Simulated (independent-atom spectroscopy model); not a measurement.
# X-ray reflectivity of Pd / Al₂O₃ / Si

Model calculation of the specular X-ray reflectivity by Parratt recursion with Névot-Croce roughness and Henke factors; no beam divergence or background; θ is the grazing angle of incidence, not 2θ. Photon energy 8047.8 eV; layers from the top.

```
layer  density (g/cm³)  thickness (nm)  roughness of its top (nm)
   Pd            10.52            31.5                       0.89
Al₂O₃              3.6            3.03                       0.67
   Si             2.33       substrate                       0.34
```

(θ (°), log₁₀ R): (0.080, -0.01), (0.110, -0.02), (0.140, -0.03), (0.170, -0.03), (0.200, -0.04), (0.230, -0.05), (0.260, -0.06), (0.290, -0.07), (0.320, -0.09), (0.350, -0.11), (0.380, -0.14), (0.410, -0.20), (0.440, -0.39), (0.470, -0.72), (0.500, -0.99), (0.530, -1.31), (0.560, -1.22), (0.590, -1.66), (0.620, -1.85), (0.650, -1.65), (0.680, -1.90), (0.710, -2.45), (0.740, -2.20), (0.770, -2.10), (0.800, -2.43), (0.830, -3.00), (0.860, -2.62), (0.890, -2.49), (0.920, -2.78), (0.950, -3.55), (0.980, -3.10), (1.010, -2.83), (1.040, -3.03), (1.070, -3.91), (1.100, -3.68), (1.130, -3.18), (1.160, -3.25), (1.190, -3.93), (1.220, -4.50), (1.250, -3.56), (1.280, -3.48), (1.310, -3.93), (1.340, -5.91), (1.370, -4.01), (1.400, -3.77), (1.430, -4.02), (1.460, -5.09), (1.490, -4.56), (1.520, -4.12), (1.550, -4.22)

The reflectivity stays below one half from 0.44° on. Away from its ends the grid shows 9 minima deeper than 0.02 in log₁₀ R, and log₁₀ R is -4.2 at 1.55°.
